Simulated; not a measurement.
Relaxed ZrN (rock salt):

```
ZrN
1.0
    0.00000     4.59522     4.59522
    2.29761     2.29761     4.59522
    2.29761     2.29761     0.00000
N Zr
2 2
Cartesian
  0.00000   0.00000   0.00000
  2.29761   4.59522   2.29761
  2.29761   2.29761   2.29761
  2.29761   4.59522   4.59522
```

The atoms are displaced by Q × the pattern below (from a DFPT mode at X = (0.5, 0.5, 0.0), largest move 1; Q in Å), at fixed cell. (q is in reciprocal vectors of the primitive cell; the cell shown is doubled to hold the pattern.)

```
atom      x      y       z
----  -----  -----  ------
N1    0.000  0.000   0.383
N2    0.000  0.000  -0.383
Zr3   0.000  0.000   1.000
Zr4   0.000  0.000  -1.000
```

Level of theory: PBE (plane waves to 420 eV, PAW, scalar-relativistic). k mesh 17×17×17 (Γ-centred), Fermi-Dirac smearing 0.05 eV. The energy includes the smearing's −TS. With partly filled bands, energies and forces of such displacements shift with the k mesh and the smearing. The PAW data are the program's earlier set. ZrN is run without spin polarisation. ZrN was relaxed with its symmetry unable to fall. ΔE is measured from the undisplaced structure. The last digit holds for this mesh only.

```
Q (Å)   ΔE (meV/cell)
------  -------------
-0.180          591.2
-0.150          406.3
-0.120       withheld
-0.090          144.5
-0.060           64.1
-0.030           16.0
0.000             0.0
0.030            16.0
0.060            64.1
0.090           144.5
0.120        withheld
0.150           406.3
0.180           591.2
```

Question: Fit an even polynomial form (powers 2, 4, 6) to the given rows and predict ΔE at Q = -0.120.

Answer: Least squares on the 11 given rows: ΔE = (17760)·Q² + (9393)·Q⁴ + (177600)·Q⁶, in meV/cell with Q in Å; root-mean-square residual 0.07 meV/cell. At -0.120 the fit gives 258.2 meV/cell; the calculation gives 258.3 meV/cell, so the interpolation is off by -0.1 (-0.0 %). The quadratic term alone would give 255.7 meV/cell.

(For displaced atoms, the force is minus the slope of the energy, and its curvature is a force constant, which sets phonon frequencies.)
